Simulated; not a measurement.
# Relaxing a structure of LiTaO₃

The start is a relaxed LiTaO3 cell shaken by Gaussian noise of σ = 0.08 Å a coordinate. Cell shape, volume and atoms are optimised at zero target pressure with PBE (plane waves to 420 eV, PAW, scalar-relativistic). The first steps use a coarse 6×6×6 k-mesh.

The start:
```
CELL_PARAMETERS angstrom
      2.59590     1.49875     4.64067
     -2.59590     1.49875     4.64067
      0.00000    -2.99749     4.64067
ATOMIC_POSITIONS crystal
  Li 0.69338 0.69463 0.73075
  Li 0.20229 0.20598 0.21870
  Ta 0.00912 0.99511 0.97314
  Ta 0.48887 0.51016 0.47654
  O  0.61141 0.85371 0.27503
  O  0.85939 0.27305 0.63253
  O  0.27578 0.61135 0.86699
  O  0.76281 0.38217 0.12860
  O  0.40694 0.09598 0.76628
  O  0.16650 0.73811 0.37469
```

Q: How much energy is released per atom?

A: 0.15 eV/atom.

Q: Is the parent structure recovered?

A: It returns to the parent structure, R3c (No. 161).

It ends as:

```cif
data_Li6O18Ta6
_chemical_formula_sum 'Li6 Ta6 O18'
_space_group_name_H-M_alt 'R3c :H'
_space_group_IT_number 161
_space_group_name_Hall 'R 3 -2"c'
_cell_length_a 5.19175
_cell_length_b 5.19175
_cell_length_c 13.92238
_cell_angle_alpha 90.000
_cell_angle_beta 90.000
_cell_angle_gamma 120.000
loop_
_atom_site_label
_atom_site_type_symbol
_atom_site_symmetry_multiplicity
_atom_site_Wyckoff_symbol
_atom_site_fract_x
_atom_site_fract_y
_atom_site_fract_z
_atom_site_occupancy
Li1 Li 6 a 0.00000 0.00000 0.29826 1
Ta1 Ta 6 a 0.00000 0.00000 0.01617 1
O1 O 18 b 0.04954 0.34261 0.08519 1
```
(The calculation used a cell of 10 atoms; values per cell refer to that cell.)

Final values are on a 8×8×8 k-mesh of the relaxed cell. The start holds a very short contact (Ta–O 1.70 Å). No spin polarisation in the result.

The first start was generated by placing the elements on the sites of a structure type. A measured structure of LiTaO3 has the same space group, R3c (No. 161); the sites were not compared with it.
